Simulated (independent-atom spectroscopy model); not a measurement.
# X-ray reflectivity of Cu / InP

Calculated: specular X-ray reflectivity by Parratt recursion with Névot-Croce roughness and Henke factors; no beam divergence or background; θ is the grazing angle of incidence, not 2θ. Photon energy 17479.3 eV; layers from the top.

```
layer  density (g/cm³)  thickness (nm)  roughness of its top (nm)
   Cu             8.64            17.3                        0.6
  InP             4.81       substrate                       0.98
```

| θ (°) | log₁₀ R |
| --- | --- |
| 0.08 | -0.02 |
| 0.11 | -0.03 |
| 0.14 | -0.04 |
| 0.17 | -0.09 |
| 0.2 | -0.43 |
| 0.23 | -1.42 |
| 0.26 | -1.25 |
| 0.29 | -2.03 |
| 0.32 | -2.12 |
| 0.35 | -2.03 |
| 0.38 | -2.54 |
| 0.41 | -2.91 |
| 0.44 | -2.68 |
| 0.47 | -2.89 |
| 0.5 | -3.39 |
| 0.53 | -3.36 |
| 0.56 | -3.32 |
| 0.59 | -3.62 |
| 0.62 | -3.93 |
| 0.65 | -3.88 |
| 0.68 | -3.96 |
| 0.71 | -4.24 |
| 0.74 | -4.42 |
| 0.77 | -4.43 |
| 0.8 | -4.57 |
| 0.83 | -4.80 |
| 0.86 | -4.93 |
| 0.89 | -5.00 |
| 0.92 | -5.15 |
| 0.95 | -5.35 |
| 0.98 | -5.47 |
| 1.01 | -5.58 |
| 1.04 | -5.74 |
| 1.07 | -5.90 |
| 1.1 | -6.04 |
| 1.13 | -6.17 |
| 1.16 | -6.33 |
| 1.19 | -6.49 |
| 1.22 | -6.63 |
| 1.25 | -6.78 |
| 1.28 | -6.94 |
| 1.31 | -7.10 |
| 1.34 | -7.26 |
| 1.37 | -7.42 |
| 1.4 | -7.58 |
| 1.43 | -7.74 |
| 1.46 | -7.91 |
| 1.49 | -8.08 |
| 1.52 | -8.25 |
| 1.55 | -8.42 |

The reflectivity stays below one half from 0.2° on. Away from its ends the grid shows 5 minima deeper than 0.02 in log₁₀ R, and log₁₀ R is -8.4 at 1.55°. Above the critical angle this step would barely resolve the fastest fringes.
